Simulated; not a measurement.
**Decision note: Contact silicides: how much Si do they eat?**

A metal film that reacts with Si consumes substrate; on a shallow junction the depth consumed per thickness of contact matters as much as the driving force. The reference row is NiSi. 10 nm of metal is deposited and fully reacted. All products have no gap at this level.

Where the numbers come from: volume per atom: r²SCAN, relaxed cell; metal volume, Si volume: r²SCAN, the element in its room-temperature structure; ΔH_f: r²SCAN, 0 K, against the elements in the same set-up, no fitted corrections.

Runs started from generated or typed cells of the structure named: NiSi. Whether these are the forms stable at ambient conditions was not checked: SrSi (Cmcm, oS8); CaSi (Cmcm, oS8). No claim is made that these are known or stable phases: YSi (Cmcm, oS8). Run without spin polarisation: NiSi. Spin–orbit coupling is left out unless named. No other phase of the formula is at hand at the same level beside SrSi (Cmcm, oS8), YSi (Cmcm, oS8), CaSi (Cmcm, oS8). ΔH_f counts from the lowest computed solid of each element: Ca (Fm-3m), Ni (Fm-3m, ferromagnetic), Si (Fd-3m), Sr (P6_3/mmc), Y (P6_3/mmc).

Model: Si consumed = metal thickness × y × V(Si)/V(metal); product = metal thickness × (1 + y) × V/V(metal); ratio = consumed/product; volume change = product/(metal + consumed) − 1.

SrSi (Cmcm, oS8) has y 1.000, volume per atom 27.68 Å³/atom, metal volume 56.72 Å³/atom, Si volume 20.17 Å³/atom, ΔH_f −0.551 eV/atom. That gives Si consumed: 10 × 1.000 × 20.17/56.72 = 3.56 nm; product thickness: 10 × (1 + 1.000) × 27.68/56.72 = 9.76 nm; Si consumed per nm of product: 3.56/9.76 = 0.36; volume change: 100 × (9.76/(10 + 3.56) − 1) = −28 %.

NiSi (Pnma), the reference, has y 1.000, volume per atom 11.90 Å³/atom, metal volume 10.52 Å³/atom, Si volume 20.17 Å³/atom, ΔH_f −0.477 eV/atom. That gives Si consumed: 10 × 1.000 × 20.17/10.52 = 19.17 nm; product thickness: 10 × (1 + 1.000) × 11.90/10.52 = 22.62 nm; Si consumed per nm of product: 19.17/22.62 = 0.85; volume change: 100 × (22.62/(10 + 19.17) − 1) = −22 %.

YSi (Cmcm, oS8) has y 1.000, volume per atom 21.73 Å³/atom, metal volume 33.49 Å³/atom, Si volume 20.17 Å³/atom, ΔH_f −0.922 eV/atom. By the same steps, Si consumed 6.02 nm, product thickness 12.98 nm, Si consumed per nm of product 0.46, volume change −19 %.

CaSi (Cmcm, oS8) has y 1.000, volume per atom 23.71 Å³/atom, metal volume 43.12 Å³/atom, Si volume 20.17 Å³/atom, ΔH_f −0.609 eV/atom. By the same steps, Si consumed 4.68 nm, product thickness 11.00 nm, Si consumed per nm of product 0.43, volume change −25 %.

Ranking by Si consumed per nm of product, lowest first: SrSi (Cmcm, oS8) (0.36 ± 0.011), CaSi (Cmcm, oS8) (0.43 ± 0.014), YSi (Cmcm, oS8) (0.46 ± 0.015), NiSi (0.85 ± 0.027). The ± follows from allowances picked for this note (volume per atom 1 %, 3 % for the model), carried to first order and added in quadrature; ≈ joins neighbours closer than their two ± added in quadrature. 3 of the 3 others clearly beat the reference on this figure.

Decision: SrSi (Cmcm, oS8) comes first by Si consumed per nm of product. This holds for the figure and assumptions above, and the caveats below decide whether it survives in a device.

Which phase forms first is kinetic; barrier heights, resistivities and agglomeration are not treated. Phases over 50 meV/atom above the lowest one at hand were not drawn (by r²SCAN where it compared them, else by the largest value; a layered or molecular lowest phase counts only with a dispersion term); other phases could lie lower still. Rows were sampled with a lean to familiar crystals, related or not, whatever their agreement with measurement; tables with many equal figures were not kept. Limits of the draw: ΔH_f under −0.03 eV/atom; for ΔH_f, runs without a dispersion term, no Mn, and elements whose lowest cell is their usual one. As a rule kept out of such tables: 4f compounds, open-shell compounds run without a Hubbard term, cells found unstable in the tests at hand, cells close to a higher symmetry, and runs set to a pressure or over 12 % in volume from the crystal's fullest run.
